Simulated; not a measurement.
According to the unnamed program at the r²SCAN level (PAW), ZrTa in the CsCl type structure (Pm-3m) relaxes to a = 3.435 Å. Its formation energy from the elements is 245 meV/atom, with no fitted shifts.

Electronic character: metallic (no gap). Gap from r²SCAN with spin–orbit coupling: none (metallic).

The bulk modulus is 134 GPa. The relaxed-ion elastic constants in GPa are C11 = 148, C12 = 126, C44 = 43.4. The elastic constants imply a Debye temperature near 186 K. Bader charges are Ta -0.83, Zr +0.83 e.

The start of the workflow was typed in or built on a structure type; neither database checked (COD, Materials Project) lists it. Its standing as an ambient phase is unchecked. Symmetry was held in the r²SCAN relaxation; whether a distortion lowers the energy is not shown. The run is not spin-polarised. Its formation energy is positive at this level, so this ordered structure is unstable against separation into the elements. As this level gives no gap, shear constants depend on the k-mesh and smearing (Fermi–Dirac, 0.1 eV here). The references are bcc Ta and hcp Zr, computed at this level. Spin–orbit coupling is left out wherever it is not named.

Potentials: the earlier of the program's two PAW sets. The files were generated under PBE; for other functionals the program regenerates the frozen cores, and for LDA and PBEsol the local potential too.
